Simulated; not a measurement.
**Question.** GaAs (wurtzite, space group No. 186) is relaxed with plane-wave PAW PBEsol. What lattice parameters of the conventional cell result?

**Answer.** a = 3.989 Å, c = 6.573 Å.

**Question.** Give the free coordinates with the occupied sites.

**Answer.** In one choice of origin and axes:

```
atom  site  symmetry       x       y       z
----  ----  --------  ------  ------  ------
Ga      2b       3m.  0.3333  0.6667  0.0000
As      2b       3m.  0.3333  0.6667  0.3740
```

**Question.** Is it a metal or does it have a gap at this level?

**Answer.** A gap of 0.43 eV, direct.

Space group P6_3mc (wurtzite). The first step of the workflow began from a Materials Project structure, measured or hypothetical; the Crystallography Open Database copy checked does not list it. It is not the phase usual at ambient conditions (space group No. 216). The cell was relaxed with PBEsol under the symmetry of its start; its stability against distortions is not shown here. Scalar-relativistic: spin–orbit coupling is off unless named, which matters more the heavier the elements.

Potentials: the earlier of the program's two PAW sets. The files were generated under PBE; for other functionals the program regenerates the frozen cores, and for LDA and PBEsol the local potential too.
